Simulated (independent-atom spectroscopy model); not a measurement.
## X-ray reflectivity of Bi₂Se₃ / La₂O₃ / GaAs

Model calculation of the specular X-ray reflectivity by Parratt recursion with Névot-Croce roughness and Henke factors; no beam divergence or background; θ is the grazing angle of incidence, not 2θ. Photon energy 8047.8 eV; layers from the top.

| layer | density (g/cm³) | thickness (nm) | roughness of its top (nm) |
| --- | --- | --- | --- |
| Bi₂Se₃ | 6.37 | 36.8 | 0.95 |
| La₂O₃ | 5.7 | 11.4 | 0.88 |
| GaAs | 5.32 | substrate | 0.8 |

| θ (°) | log₁₀ R |
| --- | --- |
| 0.07 | -0.02 |
| 0.09 | -0.02 |
| 0.11 | -0.03 |
| 0.13 | -0.03 |
| 0.15 | -0.04 |
| 0.17 | -0.05 |
| 0.19 | -0.06 |
| 0.21 | -0.07 |
| 0.23 | -0.08 |
| 0.25 | -0.09 |
| 0.27 | -0.11 |
| 0.29 | -0.15 |
| 0.31 | -0.22 |
| 0.33 | -0.44 |
| 0.35 | -0.73 |
| 0.37 | -0.94 |
| 0.39 | -1.19 |
| 0.41 | -1.29 |
| 0.43 | -1.45 |
| 0.45 | -1.58 |
| 0.47 | -1.71 |
| 0.49 | -1.87 |
| 0.51 | -1.93 |
| 0.53 | -1.95 |
| 0.55 | -2.12 |
| 0.57 | -2.34 |
| 0.59 | -2.33 |
| 0.61 | -2.30 |
| 0.63 | -2.44 |
| 0.65 | -2.67 |
| 0.67 | -2.72 |
| 0.69 | -2.68 |
| 0.71 | -2.76 |
| 0.73 | -2.91 |
| 0.75 | -2.99 |
| 0.77 | -3.02 |
| 0.79 | -3.13 |
| 0.81 | -3.24 |
| 0.83 | -3.24 |
| 0.85 | -3.24 |
| 0.87 | -3.38 |
| 0.89 | -3.60 |
| 0.91 | -3.62 |
| 0.93 | -3.52 |
| 0.95 | -3.55 |
| 0.97 | -3.77 |
| 0.99 | -3.98 |
| 1.01 | -3.92 |
| 1.03 | -3.85 |
| 1.05 | -3.95 |
| 1.07 | -4.15 |
| 1.09 | -4.23 |
| 1.11 | -4.21 |
| 1.13 | -4.27 |
| 1.15 | -4.41 |
| 1.17 | -4.46 |
| 1.19 | -4.42 |
| 1.21 | -4.50 |
| 1.23 | -4.73 |
| 1.25 | -4.86 |

The reflectivity stays below one half from 0.33° on. Away from its ends the grid shows 6 minima deeper than 0.02 in log₁₀ R, and log₁₀ R is -4.9 at 1.25°.
